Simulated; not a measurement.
# PaAl₂ in the AlB2-type structure

The computed numbers are results of PBEsol, scalar-relativistic (collinear spin) in a plane-wave PAW code at 420 eV, Γ-centred 8×8×10 mesh, 0.05 eV Gaussian smearing; PAW files: the program's generated set soft_2.

```cif
data_structure
_symmetry_space_group_name_H-M 'P 1'
_symmetry_Int_Tables_number 1
_cell_length_a 4.5986
_cell_length_b 4.5986
_cell_length_c 3.2279
_cell_angle_alpha 90.000
_cell_angle_beta 90.000
_cell_angle_gamma 120.000
_cell_volume 59.12
loop_
_atom_site_label
_atom_site_type_symbol
_atom_site_fract_x
_atom_site_fract_y
_atom_site_fract_z
_atom_site_occupancy
Pa1 Pa 0.00000 0.00000 0.00000 1
Al1 Al 0.33333 0.66667 0.50000 1
Al2 Al 0.66667 0.33333 0.50000 1
```

This is a trial structure made by placing the elements on a prototype's sites, so it needn't be the stable form.

Magnetic state: non-magnetic, site spin moments none.

The cell above was scaled in volume, and shape and atoms were relaxed at each volume within its symmetry. Energies are counted from the cell above.

```json
{"V (Å³/atom)": "18.917", "ΔE (meV/atom)": "10.57", "P from the stress (GPa)": "4.46"}
{"V (Å³/atom)": "19.312", "ΔE (meV/atom)": "2.52", "P from the stress (GPa)": "2.10"}
{"V (Å³/atom)": "19.706", "ΔE (meV/atom)": "0.00", "P from the stress (GPa)": "-0.03"}
{"V (Å³/atom)": "20.100", "ΔE (meV/atom)": "2.50", "P from the stress (GPa)": "-1.96"}
{"V (Å³/atom)": "20.494", "ΔE (meV/atom)": "9.57", "P from the stress (GPa)": "-3.73"}
```

Task: Do the energies and the pressures agree? Compare −ΔE/ΔV between neighbouring points (1 meV/Å³ = 0.1602 GPa) with the mean of their pressures.

Result: 
```json
{"interval (Å³/atom)": "18.92 to 19.31", "−ΔE/ΔV (GPa)": "3.3", "mean P (GPa)": "3.3"}
{"interval (Å³/atom)": "19.31 to 19.71", "−ΔE/ΔV (GPa)": "1.0", "mean P (GPa)": "1.0"}
{"interval (Å³/atom)": "19.71 to 20.10", "−ΔE/ΔV (GPa)": "-1.0", "mean P (GPa)": "-1.0"}
{"interval (Å³/atom)": "20.10 to 20.49", "−ΔE/ΔV (GPa)": "-2.9", "mean P (GPa)": "-2.8"}
```
They differ by 0.03 GPa at most.

Task: What do the two routes give for V0, B0 and B0′?

Result: A third-order Birch–Murnaghan fit of the energies: V0 = 19.70 Å³/atom, B0 = 102 GPa, B0′ = 3.8. A polynomial of P in ln V, with B = −dP/d ln V at P = 0: V0 = 19.70 Å³/atom, B0 = 101 GPa, B0′ = 3.9.

B0·V0 = 102.1 GPa × 19.70 Å³ = 12.56 eV/atom sets the scale: near the minimum ΔE ≈ ½ B0 V0 x², with x = V/V0 − 1, and a pressure of 1.0 GPa squeezes the volume by about 1 %. At the ends of the curve: x = −4.0 % predicts 9.9 meV/atom and the run gives 10.6; x = +4.0 % predicts 10.2 meV/atom and the run gives 9.6. The lopsidedness is anharmonic: atoms resist being pushed together more than being pulled apart.

Scalar-relativistic only: spin–orbit splittings of the heavy atoms' levels are missing. The run wasn't fully tested for a lower electronic state. The starting moments died out; a magnetic state reached from other starts isn't excluded. The run is a metal.

Time and hardware: 5 of the runs behind this (inputs of 3 atoms) took 12 to 14 s of wall time each (median 13 s), on 4 threads (processor not recorded). The program was a development build.
